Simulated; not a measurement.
Relaxed hypothetical NbP (CsCl type):

```yaml
crystal:
  lattice:
    - [6.21982, 0.00000, 0.00000]
    - [3.10991, 3.10991, 0.00000]
    - [0.00000, 0.00000, 3.10991]
  atoms:
    - { symbol: Nb, position: [0.00000, 0.00000, 0.00000] }
    - { symbol: Nb, position: [0.50000, 0.00000, 0.00000] }
    - { symbol: P, position: [0.00000, 0.50000, 0.50000] }
    - { symbol: P, position: [0.50000, 0.50000, 0.50000] }
```

The atoms are displaced by Q × the pattern below (from a DFPT mode at M = (0.5, 0.5, 0.0), largest move 1; Q in Å), at fixed cell. It is one choice among 2 degenerate patterns. (q is in reciprocal vectors of the primitive cell; the cell shown is doubled to hold the pattern.)

```
atom       x       y      z
----  ------  ------  -----
Nb1    0.000  -1.000  0.000
Nb2    0.000   1.000  0.000
P3    -0.257   0.000  0.000
P4     0.257   0.000  0.000
```

Method: PBE (plane waves to 420 eV, PAW, scalar-relativistic). k mesh 15×15×15 (Γ-centred), Fermi-Dirac smearing 0.05 eV. The energy includes the smearing's −TS. Compression counts positive. With partly filled bands, energies and forces of such displacements shift with the k mesh and the smearing. NbP is run without spin polarisation. NbP was placed on the CsCl prototype; in this space group it isn't among the measured cells at hand, so it is a hypothetical phase, unless it forms under other conditions. NbP was relaxed with its symmetry unable to fall. ΔE is measured from the undisplaced structure.

```
Q (Å)   −dE/dQ from forces (eV/Å)  ΔE (meV/cell)  P (GPa)
------  -------------------------  -------------  -------
-0.280                      7.043            863      9.2
-0.233                      5.393              ?      6.4
-0.187                      4.051            354      4.1
-0.140                      2.884            193      2.3
-0.093                          ?              ?      1.0
-0.047                      0.883             21      0.3
0.000                       0.000              0      0.0
0.047                      -0.883             21      0.3
0.093                           ?              ?      1.0
0.140                      -2.884            193      2.3
0.187                      -4.051            354      4.1
0.233                      -5.393              ?      6.4
0.280                      -7.043            863      9.2
```

**Question.** What belongs in the gaps?

**Answer.** 
- -0.233, ΔE (meV/cell): 574
- -0.093, −dE/dQ from forces (eV/Å): 1.831
- -0.093, ΔE (meV/cell): 83
- 0.093, −dE/dQ from forces (eV/Å): -1.831
- 0.093, ΔE (meV/cell): 83
- 0.233, ΔE (meV/cell): 574

(A displaced cell: forces are minus the slopes of the energy, force constants its curvatures, and phonons follow from these.)
